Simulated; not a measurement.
## ²⁰⁹Bi NMR of the central transition in Bi2Te3

Cell: a COD entry, atoms as given.

```xyz
5
Lattice="2.1930 1.2661 10.1657 -2.1930 1.2661 10.1657 0.0000 -2.5323 10.1657" Properties=species:S:1:pos:R:3 pbc="T T T"
Bi    0.0000    0.0000   12.1988
Bi    0.0000    0.0000   18.2982
Te    0.0000    0.0000    0.0000
Te    0.0000    0.0000    6.3891
Te    0.0000    0.0000   24.1079
```

Atom numbers follow the list; atoms alike are taken as one site, whose name carries the number of the first.

The numbers come from a DFT calculation (PBE, plane waves and PAW, scalar-relativistic, 420 eV cutoff, Γ-centred 12×12×12 k-points, Fermi–Dirac smearing 0.02 eV).

²⁰⁹Bi has I = 9/2 and Q = -516.0 mb (Pyykkö 2018); at 14.1 T its Larmor frequency is ν₀ = 98.2 MHz (from the bare nuclear moment; shielding lowers the observed one by a per cent or two). Only the quadrupole interaction is simulated: positions count from each site's isotropic chemical shift, and J coupling is left out, as are shift anisotropy and dipolar coupling, which fast spinning averages.

Simulated pattern of one Bi site (fast magic-angle spinning, Gaussian broadening 2 kHz):

```tsv
offset (kHz)	height
-52.81	0
-51.57	1
-50.33	3
-49.09	5
-47.85	5
-46.61	5
-45.37	5
-44.13	5
-42.89	5
-41.65	5
-40.41	6
-39.17	6
-37.93	6
-36.69	6
-35.45	6
-34.21	7
-32.97	20
-31.72	64
-30.48	75
-29.24	55
-28.00	46
-26.76	41
-25.52	38
-24.28	37
-23.04	36
-21.80	35
-20.56	35
-19.32	35
-18.08	36
-16.84	37
-15.60	38
-14.36	40
-13.12	43
-11.88	48
-10.64	56
-9.40	73
-8.15	100
-6.91	69
-5.67	12
-4.43	0
```

**Question.** Which |C_Q| and η does the pattern imply?

**Answer.** The pattern spans 43.4 kHz before broadening and its centre of gravity is at -20.3 kHz, which fixes P_Q; the places of the horns and steps fix η. That gives P_Q = 37.8 MHz, |C_Q| = 37.8 MHz and η = 0.00. The sign of C_Q can't be read from the pattern.

An axis of threefold or higher order runs through Bi, so V_zz lies along it and η is zero.

Spin–orbit coupling is left out, which by the program's warning shifts gradients at and beside heavy atoms such as Bi by some per cent, and by up to a factor of two. Newer work puts Q(²⁰⁹Bi) near −420 mb, which would lower these couplings by about a fifth. With a gap of 0.3 eV on this mesh, the gradients can still move by some per cent as the k-mesh gets denser.

Run time: the run behind this (5 atoms in its input) took 1.7 min on one thread of Intel Xeon Platinum 8259CL (Skylake/Cascade Lake), with a peak memory of 1.2 GiB. The command was `dft run input.yaml --threads 1 --pin off --max-ram 3072MiB --backend cpu --events-out ev --progress --plain --runs-dir out`. The host was shared, and the program was a development build.
